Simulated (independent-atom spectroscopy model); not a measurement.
## Simulated characterisation of Ag₃F₈

Density 5.368 g/cm³ (from a DFT-relaxed cell); formula mass 476 g/mol; mass fractions Ag 68.0 %, F 32.0 %.

**Photoelectron survey.** Simulated without chemical shifts from Dirac-Slater cross sections, dipole angular factors and TPP-2M paths; analyser transmission is flat. The TPP-2M gap parameter is set to 0, which shortens the paths if the solid is an insulator. Listed are full shells bound by more than 14 eV, with kinetic energy above 150 eV and area above 1 % of the strongest (a doublet is listed only if both partners pass the cuts on binding and kinetic energy, and then whole if its stronger partner passes 1 %); Auger lines and the 2s levels of N, O and F are left out, and shallow levels are bands in real solids.

Conditions: photon energy 1486.7 eV, 54.7° between source and analyser.

```
binding energy (eV)  assignment  relative intensity
               58.3    Ag 4p3/2                15.6
               63.7    Ag 4p1/2                 8.0
               97.0       Ag 4s                 7.2
              368.3    Ag 3d5/2               100.0
              374.0    Ag 3d3/2                68.8
              573.0    Ag 3p3/2                66.8
              603.8    Ag 3p1/2                32.5
              685.4        F 1s                87.6
              719.0       Ag 3s                21.7
```

**Core-loss edges.** Calculated core-loss signals from Born partial cross sections, each subshell integrated from its own tabulated edge; fine structure, white lines and giant resonances are missing. Listed are K, p, d and f edges from 35 to 3200 eV; where a pair is split by more than 0.35 of the window only the lower edge is given, and overlap of windows is ignored.

Conditions: 80 keV beam, collection semi-angle 10 mrad, window 100 eV.

| edge (eV) | assignment | relative intensity | cross section (b) |
| --- | --- | --- | --- |
| 58 | Ag N2,3 | 100.0 | 58300 |
| 368 | Ag M4,5 | 23.1 | 13500 |
| 573 | Ag M2,3 | 2.4 | 1390 |
| 685 | F K | 3.3 | 721 |

**X-ray optical constants.** Calculated from Henke scattering factors for independent atoms, n = 1 − δ + iβ; rough below about 100 eV and near edges. The attenuation length counts photoabsorption alone, and no critical angle is given where β exceeds 0.3 δ.

| hν (eV) | δ | β | attenuation length (μm) | critical angle (°) |
| --- | --- | --- | --- | --- |
| 91.84 | 6.730e-02 | 4.660e-02 | 0.0231 | – |
| 129 | 3.352e-02 | 8.348e-03 | 0.0916 | 14.8 |
| 183.3 | 1.479e-02 | 3.585e-03 | 0.150 | 9.85 |
| 1430 | 4.559e-04 | 1.060e-04 | 0.651 | 1.73 |
| 2830 | 1.123e-04 | 9.497e-06 | 3.67 | 0.859 |
| 2880 | 1.080e-04 | 8.923e-06 | 3.84 | 0.842 |
| 2984.3 | 9.946e-05 | 7.862e-06 | 4.21 | 0.808 |
| 5414.7 | 3.387e-05 | 4.115e-06 | 4.43 | 0.472 |
| 6930.3 | 2.089e-05 | 1.668e-06 | 8.54 | 0.370 |
| 12398.4 | 6.476e-06 | 1.889e-07 | 42.1 | 0.206 |
| 22162.9 | 1.986e-06 | 2.107e-08 | 211 | 0.114 |

The total electron density is 1.45 per Å³.

**Electron mean free paths.** Calculated: TPP-2M for λ, Dirac partial waves of free atoms for elastic scattering, and the effective attenuation length L = λ(1 − 0.738 ω), ω being the single-scattering albedo. The TPP-2M gap parameter is set to 0, which shortens the paths if the solid is an insulator. Both formulas are extrapolated above 2 keV.

TPP-2M valence count per formula unit: 89; free-electron plasmon energy 28.9 eV.

```
energy (eV)  inelastic λ (nm)  elastic (nm)  transport (nm)  albedo  attenuation length (nm)
        139             0.575         0.447           0.936   0.380                    0.413
        276             0.801         0.668            1.72   0.318                    0.613
        500              1.17         0.929            3.04   0.278                    0.930
        700              1.48          1.12            4.43   0.251                     1.21
       1200              2.22          1.52            8.65   0.204                     1.88
       1400              2.50          1.67            10.6   0.191                     2.14
       3000              4.58          2.66            30.4   0.131                     4.14
      10000              12.5          5.98             189   0.062                     11.9
```
